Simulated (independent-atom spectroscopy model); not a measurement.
BaNd₂MnS₅: electron backscattering and penetration

Material: BaNd₂MnS₅, density 4.931 g/cm³ (from a DFT-relaxed cell). Monte Carlo simulation with 6000 electron tracks, free-atom Dirac elastic cross sections and the Joy-Luo stopping power; no straggling, secondaries or channelling.

Beam tilt 30° from the normal.

```
beam (keV)  backscatter coefficient  mean exit energy / beam energy  depth holding 99 % of tracks (nm)  median deposition depth (nm)  radius holding 90 % of exits (nm)
         2                     0.38                            0.70                                 55                            15                                 28
         3                     0.39                            0.71                                 98                            28                                 50
        10                     0.40                            0.73                                590                           180                                340
```

Run: 0.69 s of CPU time on 1 thread of Intel(R) Xeon(R) Processor @ 2.60GHz (shared host), peak memory 0.87 GiB.
